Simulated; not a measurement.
## Is this Mg3Zn2O3 stable against decomposition?

Computed with DFT PBE, scalar-relativistic, plane waves, PAW. All cells share a 420 eV cutoff and Γ-centred k meshes spaced about 0.3 Å⁻¹ or finer (0.25 for metals, 2π included). No spin polarisation.

Formation energies are uncorrected and refer to the elements' standard structures at the same level (O₂ as a molecule).

These are static total energies at zero pressure.

The competitors are the elements and 18 reference phases of this chemical system (from databases or known types, among them Mg15Zn, Mg2Zn, Mg2Zn11, Mg2ZnO3, Mg3Zn, Mg3ZnO4, Mg5Zn, MgO), relaxed at the same level; some compounds that the part of the Crystallography Open Database at hand lists (Mg21Zn25, Mg4Zn7) aren't among them, so the margin is a lower bound.

The candidate was reached from: a cell proposed by chemical analogy.

```
CELL_PARAMETERS angstrom
2.96955 0.00000 0.00000
0.00000 2.96955 0.00000
0.00000 0.00000 20.90479
ATOMIC_POSITIONS crystal
Mg 0.00000 0.50000 0.94865
Mg 0.00000 0.50000 0.15391
Mg 0.00000 0.50000 0.74234
Mg 0.50000 0.00000 0.84609
Mg 0.50000 0.00000 0.05135
Mg 0.50000 0.00000 0.25766
Zn 0.00000 0.50000 0.37761
Zn 0.50000 0.00000 0.62239
Zn 0.00000 0.50000 0.54293
Zn 0.50000 0.00000 0.45707
O 0.00000 0.50000 0.84586
O 0.00000 0.50000 0.25694
O 0.00000 0.50000 0.05131
O 0.50000 0.00000 0.94869
O 0.50000 0.00000 0.15414
O 0.50000 0.00000 0.74306
```

The lowest competing mixture at this composition:

| phase | space group | source | share of atoms | ΔE_f (eV/atom) |
| --- | --- | --- | --- | --- |
| Zn | - | element | 0.2500 | -0.0039 |
| MgO | Fm-3m (No. 225) | Materials Project | 0.7500 | -2.685 |

The lowest database cell of Zn (-0.0039) lies slightly below the reference, hence the non-zero entry.

Task: What are the hull's energy here, the candidate's formation energy and its margin?

Result: The hull lies at -2.015 eV/atom, the weighted sum of the last column. The candidate has -1.908 eV/atom, which is at least 107 meV/atom above it (106 meV/atom from unrounded values). The candidate matches no cell in the subsets of the Crystallography Open Database and the Materials Project at hand. Phonons aren't part of this comparison.
